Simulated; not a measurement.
The cell whose phonons are given is a generated cell of Sb: the first start was made by placing the elements on the sites of a structure type, and the end was not matched to a known phase here, so it may be hypothetical. Known forms of Sb include space group No. 166.

Phonons of a relaxed structure of Sb by density-functional perturbation theory (low response-accuracy setting, no LO–TO term) at Γ and zone-boundary points with q components 0 or ½ of the primitive reciprocal vectors. All values below come from PBEsol (plane waves to 420 eV, PAW, scalar-relativistic). Γ-centred k-mesh 16×16×16, Fermi–Dirac smearing 0.05 eV. The values are rounded to 5 cm⁻¹; in metals and narrow-gap cells they move by 10 % and more with mesh and smearing.

```xyz
2
Lattice="-2.1720 2.1720 3.1135 2.1720 -2.1720 3.1135 2.1720 2.1720 -3.1135" Properties=species:S:1:pos:R:3 pbc="T T T"
Sb     0.0000     0.0000     1.4329
Sb     0.0000     0.0000     4.7942
```

Space group I4/mmm (No. 139).

| q | wavenumbers (cm⁻¹; i marks imaginary) |
|---|---|
| Γ | 60i (×2), 0 (×3), 130 |
| N (½, 0, 0) | 75, 100, 110, 120, 125, 155 |
| X (½, ½, 0) | 40, 45, 50, 85, 105, 145 |
| M (½, ½, ½) | 30 (×2), 65, 80 (×2), 150 |

Task: What do these wavenumbers say about the structure?

Result: It is dynamically unstable: imaginary modes at Γ (60i cm⁻¹).

Task: The atoms are displaced along the most unstable mode at Γ (one member of a degenerate set) (largest move 0.15 Å) and cell and atoms are relaxed. What results?

Result: The pattern moves Sb by 1.00 (largest amplitude of each element, relative to the largest of all) and lowers the symmetry to C2/m (No. 12) in a cell of 2 atoms. On relaxation it does not go back: it reaches R-3m (No. 166), AFLOW prototype A_hR2_166_c (A7, as in As), 0.01 eV/atom below the parent; volume +1.5 %.

Sb is taken in the trigonal space group R-3m, hexagonal axes (No. 166), Pearson symbol hR2. Lattice parameters: a = 4.3204 Å, b = 4.3204 Å, c = 11.0643 Å, α = 90.00°, β = 90.00°, γ = 120.00°. Sb on 6c has 3 Sb at 2.927 Å and 3 Sb at 3.297 Å (octahedral). (Neighbours: up to the widest gap in distance over summed covalent radii, below 1.35, at either atom.)
(The calculation used a cell of 2 atoms; values per cell refer to that cell.)

No spin polarisation in the result.
